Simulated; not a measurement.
Input:

Cr:
```cif
data_Cr2
_chemical_formula_sum 'Cr2'
_space_group_name_H-M_alt 'P 1'
_space_group_IT_number 1
_cell_length_a 2.96175
_cell_length_b 2.96175
_cell_length_c 2.96175
_cell_angle_alpha 90.000
_cell_angle_beta 90.000
_cell_angle_gamma 90.000
loop_
_space_group_symop_operation_xyz
  'x, y, z'
loop_
_atom_site_label
_atom_site_type_symbol
_atom_site_fract_x
_atom_site_fract_y
_atom_site_fract_z
_atom_site_occupancy
Cr1 Cr 0.00000 0.00000 0.00000 1
Cr2 Cr 0.50000 0.50000 0.50000 1
```
The run is spin-polarised.

This is the r²SCAN-relaxed structure.

Question: All from r²SCAN (plane waves, PAW), unless another level is named. Predict the magnetic order.

Answer: antiferromagnetic.

Space group Im-3m (bcc (W type)). The r²SCAN relaxation kept the symmetry of its start, as lowered by the spin order. The final state is antiferromagnetic, chosen from 4 collinear starts compared on coarse meshes (ties went to the first, and starts can fall back to one state), not a proven ground state. Textbook magnetic order: a spin-density-wave antiferromagnet. Other orbital occupations within this spin state were not tried. For itinerant 3d metals, meta-GGAs of the SCAN family and hybrids are commonly reported to give too large moments.

Potentials: the earlier of the program's two PAW sets. The files were generated under PBE; for other functionals the program regenerates the frozen cores, and for LDA and PBEsol the local potential too.
